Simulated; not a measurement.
NbN:
```
NbN
1.0
    2.93500     0.00000     0.00000
   -1.46750     2.54178     0.00000
    0.00000     0.00000     2.85656
Nb N
1 1
Direct
  0.66667   0.33333   0.50000
  0.33333   0.66667   0.00000
```

Relaxed with PBEsol. Special points in fractions of this cell's reciprocal vectors: Γ (0.000, 0.000, 0.000); M (0.500, 0.000, 0.000); K (0.333, 0.333, 0.000); A (0.000, 0.000, 0.500); L (0.500, 0.000, 0.500); H (0.333, 0.333, 0.500).

Task: List the band energies nearest the Fermi level at these points for DFT-PBEsol with spin–orbit coupling with PAW potentials.

Result: In eV from the Fermi level; about four levels below and three above (degenerate sets whole), none deeper than 8.9 eV; points with the same levels are listed once.

```
k                    below                above
-  -----------------------  -------------------
Γ  -3.90 -3.90 -2.36 -2.36  3.25 3.25 3.31 3.31
M  -3.29 -3.29 -2.74 -2.74  2.49 2.49 3.61 3.61
K  -5.22 -5.05 -4.79 -4.78       0.03 0.13 0.81
A  -0.33 -0.33 -0.19 -0.19  2.40 2.40 2.98 2.98
L  -5.63 -5.63 -5.41 -5.41  0.21 0.21 4.04 4.04
H  -3.20 -3.20 -0.21 -0.21       3.84 3.95 4.44
```

Space group P-6m2. The first step of the workflow began from a Materials Project structure, measured or hypothetical; the Crystallography Open Database files this formula in space group No. 187, but the cells were not matched. It is not the phase usual at ambient conditions (space group No. 225). Symmetry was held in the PBEsol relaxation; whether a distortion lowers the energy is not shown. No spin polarisation was allowed.

Potentials: the later of the program's two PAW sets.
